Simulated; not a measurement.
Hg₂O:
```yaml
crystal:
  lattice:
    - [5.17436, 0.00000, 0.00000]
    - [0.00000, 5.17436, 0.00000]
    - [0.00000, 0.00000, 5.17436]
  atoms:
    - { symbol: O, position: [0.00000, 0.00000, 0.00000] }
    - { symbol: O, position: [0.50000, 0.50000, 0.50000] }
    - { symbol: Hg, position: [0.25000, 0.25000, 0.25000] }
    - { symbol: Hg, position: [0.75000, 0.75000, 0.25000] }
    - { symbol: Hg, position: [0.75000, 0.25000, 0.75000] }
    - { symbol: Hg, position: [0.25000, 0.75000, 0.75000] }
```

Relaxed with r²SCAN. Special points in fractions of this cell's reciprocal vectors: Γ (0.000, 0.000, 0.000); X (0.000, 0.500, 0.000); M (0.500, 0.500, 0.000); R (0.500, 0.500, 0.500).

Q: List the band energies nearest the Fermi level at these points for r²SCAN (plane waves, PAW).

A: In eV from the Fermi level; about four levels below and three above (degenerate sets whole), none deeper than 8.9 eV; points with the same levels are listed once.

```csv
k,below,above
Γ,-4.34 -4.34 -4.34 -0.26 -0.26,1.49 1.49 1.49
X,-4.46 -4.46 -1.66 -1.66,1.12 1.12 1.80 1.80
M,-4.44 -4.44 -1.81 -1.81,0.24 0.24 2.23 2.23
R,-5.06 -5.06 -5.06 -0.92,0.21 0.21 0.21
```

Space group Pn-3m. The start of the workflow was typed in or built on a structure type; neither database checked (COD, Materials Project) lists it. Its standing as an ambient phase is unchecked. The r²SCAN relaxation kept the symmetry of its start; its stability against distortions is not shown here. Spin–orbit coupling is left out wherever it is not named.

Potentials: the earlier of the program's two PAW sets. The files were generated under PBE; for other functionals the program regenerates the frozen cores, and for LDA and PBEsol the local potential too.
